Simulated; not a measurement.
Values for one crystal, relaxed and computed with r²SCAN in a plane-wave PAW code; other levels are named.

Volume per atom: 18.01 Å³
Electronic character: metallic (no gap)
Formation energy from the elements (no fitted shifts): 0.12 eV/atom
Density of states at the Fermi level: 0.44 states/eV per atom (mean over ±0.08 eV)

### Question
Which compound is it?
A. Ga3Co, P4_2/mnm (Ga on 4c, Ga on 8j, Co on 4g)
B. Y3Au2, P4/mbm (Au on 4g, Y on 2a, Y on 4h)
C. CoSn2, I4/mcm (Sn on 8h, Co on 4a)
D. Zr3Sn, A15 (Cr3Si type)

### Answer
C, CoSn2, I4/mcm (Sn on 8h, Co on 4a)

The workflow started from an entry of the Crystallography Open Database (COD). Its standing as an ambient phase is unchecked. The cell was relaxed with r²SCAN under the symmetry of its start; its stability against distortions is not shown here. The workflow began spin-polarised and lost its moments. The references are the lowest solids computed at this level, not always the standard phases. Spin–orbit coupling is left out wherever it is not named.

Potentials: the later of the program's two PAW sets.
